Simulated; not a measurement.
PI2:
```cif
data_I4P2
_chemical_formula_sum 'P2 I4'
_space_group_name_H-M_alt 'P-1'
_space_group_IT_number 2
_space_group_name_Hall '-P 1'
_cell_length_a 5.18086
_cell_length_b 7.52240
_cell_length_c 7.87467
_cell_angle_alpha 79.855
_cell_angle_beta 79.371
_cell_angle_gamma 73.303
loop_
_atom_site_label
_atom_site_type_symbol
_atom_site_symmetry_multiplicity
_atom_site_Wyckoff_symbol
_atom_site_fract_x
_atom_site_fract_y
_atom_site_fract_z
_atom_site_occupancy
P1 P 2 i 0.41397 0.03294 0.87319 1
I1 I 2 i 0.44678 0.66987 0.21941 1
I2 I 2 i 0.20281 0.19629 0.27787 1
```

Relaxed with PBE.

Task: Which orbitals make up the states near the band edges in PBE in a plane-wave PAW code?

Result: Top 1 eV of the valence band: I 5p 84 %, P 3p 12 %. Bottom 1 eV of the conduction band: I 5p 44 %, P 3p 44 %, outside the projected shells 6 %. Projections are on Löwdin-orthogonalised atomic valence shells; empty p or d shells of many metals are not among them.

Task: Tabulate the density of states.

Result: States/eV per cell of 6 atoms, in 0.25 eV bins, energy from the valence-band maximum.

```
E (eV)  total   I 5p  P 3p  P 3s
------  -----  -----  ----  ----
-7.85    8.00   1.47  0.48  4.59
-7.60    0.00   0.00  0.00  0.00
-7.35    0.00   0.00  0.00  0.00
-7.10    0.00   0.00  0.00  0.00
-6.85    0.00   0.00  0.00  0.00
-6.60    0.00   0.00  0.00  0.00
-6.35    0.00   0.00  0.00  0.00
-6.10    0.00   0.00  0.00  0.00
-5.85    0.00   0.00  0.00  0.00
-5.60    0.00   0.00  0.00  0.00
-5.35    0.00   0.00  0.00  0.00
-5.10    0.00   0.00  0.00  0.00
-4.85    0.00   0.00  0.00  0.00
-4.60    0.00   0.00  0.00  0.00
-4.35    8.00   4.18  3.18  0.00
-4.10    0.00   0.00  0.00  0.00
-3.85    8.29   3.29  4.65  0.12
-3.60    5.93   2.45  2.99  0.29
-3.35    7.55   4.54  2.65  0.12
-3.10    2.23   1.30  0.81  0.03
-2.85    0.00   0.00  0.00  0.00
-2.60    0.10   0.07  0.02  0.00
-2.35    4.37   3.07  1.03  0.19
-2.10    3.30   2.37  0.73  0.14
-1.85    2.92   2.61  0.18  0.11
-1.60    9.77   8.79  0.51  0.36
-1.35   12.55  11.76  0.36  0.27
-1.10   13.42  12.59  0.43  0.25
-0.85   10.05   8.99  0.67  0.31
-0.60   10.38   9.21  0.98  0.11
-0.35    2.57   1.61  0.80  0.13
-0.10    2.58   1.54  0.83  0.17
0.15     0.00   0.00  0.00  0.00
0.40     0.00   0.00  0.00  0.00
0.65     0.00   0.00  0.00  0.00
0.90     0.00   0.00  0.00  0.00
1.15     0.00   0.00  0.00  0.00
1.40     0.00   0.00  0.00  0.00
1.65     0.00   0.00  0.00  0.00
1.90     0.33   0.16  0.12  0.02
2.15     6.51   3.19  2.50  0.28
2.40     6.46   2.79  2.89  0.22
2.65     9.85   4.17  4.61  0.17
2.90     0.86   0.32  0.44  0.02
3.15     7.99   2.58  4.59  0.01
3.40     0.00   0.00  0.00  0.00
3.65     8.00   0.43  5.85  0.63
3.90     0.00   0.00  0.00  0.00
4.15     0.00   0.00  0.00  0.00
4.40     0.00   0.00  0.00  0.00
4.65     0.00   0.00  0.00  0.00
4.90     0.00   0.00  0.00  0.00
5.15     0.01   0.00  0.00  0.00
5.40     0.61   0.00  0.01  0.00
5.65     2.63   0.02  0.04  0.00
5.90     3.94   0.02  0.06  0.00
6.15     5.76   0.04  0.08  0.01
6.40     6.74   0.05  0.11  0.01
6.65     8.91   0.07  0.20  0.02
```

The workflow started from an entry of the Crystallography Open Database (COD, 120 K). Its standing as an ambient phase is unchecked. The PBE relaxation kept the symmetry of its start; its stability against distortions is not shown here. The volume moved by 32 % from the start of the relaxation. A crystal of weakly bound molecules computed without a dispersion correction: the cell and the soft elastic constants depend strongly on that. Spin–orbit coupling is left out wherever it is not named.

Potentials: the later of the program's two PAW sets.
